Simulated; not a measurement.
Si:
```yaml
crystal:
  lattice:
    - [-3.32510, 3.32510, 1.92220]
    - [3.32510, -3.32510, 1.92220]
    - [3.32510, 3.32510, -1.92220]
  atoms:
    - { symbol: Si, position: [0.17872, 0.17872, 0.35744] }
    - { symbol: Si, position: [0.82128, 0.82128, 0.64256] }
    - { symbol: Si, position: [0.17872, 0.82128, 0.00000] }
    - { symbol: Si, position: [0.82128, 0.17872, 0.00000] }
```

Relaxed with HSE06. Special points in fractions of this cell's reciprocal vectors: Γ (0.000, 0.000, 0.000); X (0.000, 0.000, 0.500); M (-0.500, 0.500, 0.500); Z (0.334, 0.334, -0.334); Z0 (-0.334, 0.666, 0.334); P (0.250, 0.250, 0.250); N (0.000, 0.500, 0.000).

List the band energies nearest the valence-band maximum at these points for HSE06 in a plane-wave PAW code.

In eV from the valence-band maximum; about four levels below and three above (degenerate sets whole), none deeper than 8.9 eV; points with the same levels are listed once.

```json
[
 {"k": "Γ", "below": "-4.07 -1.65 -1.65 -0.61", "above": "2.08 2.30 2.30"},
 {"k": "X", "below": "-3.10 -2.18 -1.97 -1.79", "above": "2.29 2.54 2.59"},
 {"k": "M", "below": "-3.24 -0.26 0.00 0.00", "above": "0.95 4.15 4.34"},
 {"k": "Z", "below": "-4.46 -4.11 -1.57 -1.57", "above": "3.00 5.22 5.22"},
 {"k": "P", "below": "-3.71 -2.24 -2.24 -2.22", "above": "0.81 2.07 2.07"},
 {"k": "N", "below": "-4.77 -3.77 -2.59 -1.57", "above": "1.42 3.09 3.72"}
]
```

Space group I4/mmm. The workflow started from a Materials Project entry (that database holds measured and hypothetical structures alike); the Crystallography Open Database copy checked does not list it. It is not the phase usual at ambient conditions (space group No. 227). Symmetry was held in the HSE06 relaxation; whether a distortion lowers the energy is not shown. The hybrid was solved on a coarse mesh, the path and, where they were found, the r²SCAN edge points; its band edges are the extreme levels among these.

Potentials: the later of the program's two PAW sets.
